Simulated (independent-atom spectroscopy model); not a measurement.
X-ray reflectivity of Nb₂O₅ / Si

Simulated: specular X-ray reflectivity by Parratt recursion with Névot-Croce roughness and Henke factors; no beam divergence or background; θ is the grazing angle of incidence, not 2θ. Photon energy 6930.3 eV; layers from the top.

| layer | density (g/cm³) | thickness (nm) | roughness of its top (nm) |
| --- | --- | --- | --- |
| Nb₂O₅ | 4.11 | 14.9 | 0.62 |
| Si | 2.33 | substrate | 0.87 |

```tsv
θ (°)	log₁₀ R
0.1	-0.02
0.15	-0.02
0.2	-0.04
0.25	-0.06
0.3	-0.20
0.35	-0.46
0.4	-0.96
0.45	-1.73
0.5	-2.04
0.55	-1.89
0.6	-1.93
0.65	-2.16
0.7	-2.55
0.75	-3.00
0.8	-3.03
0.85	-2.88
0.9	-2.87
0.95	-3.01
1	-3.28
1.05	-3.64
1.1	-3.81
1.15	-3.71
1.2	-3.64
1.25	-3.68
1.3	-3.85
1.35	-4.12
1.4	-4.38
1.45	-4.43
1.5	-4.36
1.55	-4.34
1.6	-4.42
1.65	-4.60
1.7	-4.83
1.75	-5.00
1.8	-5.03
1.85	-5.00
1.9	-5.03
1.95	-5.13
2	-5.30
2.05	-5.49
```

The reflectivity stays below one half from 0.35° on. Away from its ends the grid shows 5 minima deeper than 0.02 in log₁₀ R, and log₁₀ R is -5.5 at 2.05°.
